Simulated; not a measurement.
A geometry of AlNi₃ away from equilibrium: step 14 of the relaxation of a generated cell, AlNi3 placed in the AFLOW prototype AB3_mC16_12_g_ij (D0_15, as in AlCl3). The numbers are results of PBE (plane waves to 420 eV, PAW, scalar-relativistic), not measurements. Γ-centred k-mesh 8×8×7 on the run's cell (coarser than for final values), Fermi–Dirac smearing 0.05 eV.

```yaml
crystal:
  lattice:
    - [2.28515, -3.73334, 0.04184]
    - [2.28515, 3.73334, 0.04184]
    - [-1.40526, 0.00000, 5.62146]
  atoms:
    - { symbol: Al, position: [0.82301, 0.17699, 0.00000] }
    - { symbol: Al, position: [0.17699, 0.82301, 0.00000] }
    - { symbol: Ni, position: [0.29849, 0.29849, 0.31466] }
    - { symbol: Ni, position: [0.70151, 0.70151, 0.68534] }
    - { symbol: Ni, position: [0.94908, 0.62351, 0.33133] }
    - { symbol: Ni, position: [0.37649, 0.05092, 0.66867] }
    - { symbol: Ni, position: [0.05092, 0.37649, 0.66867] }
    - { symbol: Ni, position: [0.62351, 0.94908, 0.33133] }
```
Spin-polarised start, with parallel moments on Ni.

### Question
Which atoms carry the largest force, and which way does it point?

### Answer
0.02 eV/Å, on Ni3, Ni4 (atoms numbered as listed); on Ni3 its components are (0.00, 0.00, 0.02).

### Question
What is the pressure?

### Answer
+4.3 GPa, compression positive.

### Question
How far above the relaxed end point is this geometry?

### Answer
0.02 eV/atom; the path ends in C2/m (No. 12).

No spin polarisation in the result: the starting moments vanished. A magnetic state may lie lower.

The run could not lose the symmetry of its start, so the end can be a saddle point.

The end of the path is a generated cell of AlNi3: the first start was made by placing the elements on the sites of a structure type, and the end was not matched to a known phase here, so it may be hypothetical. Known forms of AlNi3 include space group No. 221.
